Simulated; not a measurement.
**An added I started as a split pair with an I atom in cubic perovskite CsSnI3, 41 atoms, charge +1**

All numbers come from an electronic-structure code (PAW, plane waves, no spin–orbit coupling) at the single k point (¼, ¼, ¼) without its symmetry partners. The atoms were relaxed with PBEsol in a fixed cell; other functionals are single points on those atoms unless said otherwise. The valence top and gap of the host come from its small cell on a dense mesh, with the band extrema sought between the mesh points, lined up by the mean potential, PBEsol gap 0.15 eV, HSE06 gap 0.52 eV. The charge correction uses an assumed dielectric constant of 30.

Relaxed structure:

```yaml
crystal:
  lattice:
    - [12.31446, 0.00000, 0.00000]
    - [0.00000, 12.31446, 0.00000]
    - [0.00000, 0.00000, 12.31446]
  atoms:
    - { symbol: Cs, position: [0.97652, 0.97818, 0.01377] }
    - { symbol: Cs, position: [0.98355, 0.01153, 0.49894] }
    - { symbol: Cs, position: [0.98127, 0.50070, 0.00279] }
    - { symbol: Cs, position: [0.94536, 0.48544, 0.49054] }
    - { symbol: Cs, position: [0.51962, 0.01111, 0.98071] }
    - { symbol: Cs, position: [0.51723, 0.98564, 0.49750] }
    - { symbol: Cs, position: [0.51898, 0.49311, 0.99631] }
    - { symbol: Cs, position: [0.55435, 0.51408, 0.51022] }
    - { symbol: Sn, position: [0.24963, 0.24777, 0.22376] }
    - { symbol: Sn, position: [0.25092, 0.23896, 0.75272] }
    - { symbol: Sn, position: [0.24946, 0.74521, 0.24756] }
    - { symbol: Sn, position: [0.25034, 0.73862, 0.77523] }
    - { symbol: Sn, position: [0.74878, 0.24398, 0.24434] }
    - { symbol: Sn, position: [0.75261, 0.24600, 0.74716] }
    - { symbol: Sn, position: [0.74773, 0.74573, 0.25245] }
    - { symbol: Sn, position: [0.75149, 0.74779, 0.75538] }
    - { symbol: I, position: [0.22811, 0.17536, 0.98952] }
    - { symbol: I, position: [0.26991, 0.23955, 0.48640] }
    - { symbol: I, position: [0.27025, 0.81214, 0.01127] }
    - { symbol: I, position: [0.22853, 0.71098, 0.51344] }
    - { symbol: I, position: [0.76964, 0.24193, 0.99561] }
    - { symbol: I, position: [0.73044, 0.24633, 0.49598] }
    - { symbol: I, position: [0.73033, 0.75028, 0.00429] }
    - { symbol: I, position: [0.76916, 0.74895, 0.50394] }
    - { symbol: I, position: [0.99923, 0.25057, 0.26099] }
    - { symbol: I, position: [0.00251, 0.25095, 0.72030] }
    - { symbol: I, position: [0.99877, 0.73654, 0.23727] }
    - { symbol: I, position: [0.00106, 0.75309, 0.78208] }
    - { symbol: I, position: [0.49876, 0.23580, 0.21748] }
    - { symbol: I, position: [0.50120, 0.25478, 0.76273] }
    - { symbol: I, position: [0.49793, 0.73875, 0.27905] }
    - { symbol: I, position: [0.50123, 0.74104, 0.74039] }
    - { symbol: I, position: [0.24346, 0.98557, 0.30350] }
    - { symbol: I, position: [0.26030, 0.99722, 0.70230] }
    - { symbol: I, position: [0.25183, 0.48731, 0.17346] }
    - { symbol: I, position: [0.24862, 0.49942, 0.82559] }
    - { symbol: I, position: [0.75234, 0.99455, 0.25393] }
    - { symbol: I, position: [0.74892, 0.99759, 0.74627] }
    - { symbol: I, position: [0.74246, 0.49463, 0.24514] }
    - { symbol: I, position: [0.75792, 0.49746, 0.75480] }
    - { symbol: I, position: [0.25072, 0.47349, 0.49945] }
```

Chemical potentials μ are those of reference phases of the elements at zero temperature by the same functional (the usual solids, diamond for C, grey Sn, and the molecules H2, N2, O2, F2, Cl2, Br2 and S8).

```
functional  E(defect) − E(host) − Σ nμ + q·E_VBM (eV)  monopole (eV)  alignment (eV)  formation energy at E_F = VBM (eV)  moment (μB)             wall time, shared host
    PBEsol                                       1.10           0.06            0.02                                1.18  0 (no spin)  69 s on NVIDIA GB300 (relaxation)
     HSE06                                       1.41           0.06            0.02                                1.49  0 (no spin)               45 s on NVIDIA GB300
```

Task: How does the monopole term follow by hand for this cubic cell?

Result: q²·α·e²/(4πε₀)/(2εL) with the Madelung constant α = 2.837 and e²/4πε₀ = 14.40 eV·Å: 1 × 2.837 × 14.40 / (2 × 30 × 12.314) = 0.06 eV.

HSE06 one-electron levels near the gap (the ten most localised at most), from the host's valence top, not corrected for the charge's images:

| level (eV) | spin | filling | atoms sharing it | element of the atom with most weight |
| --- | --- | --- | --- | --- |
| 0.41 | both | 0.00 | 3.8 | I |

All elements are taken at their own reference at once; growth conditions shift these energies, within the limits that competing phases set.

The ideal cubic host may itself distort, and that gain is in these energies.

One k point and a cell of this size can leave errors of several tenths of an eV in such numbers.
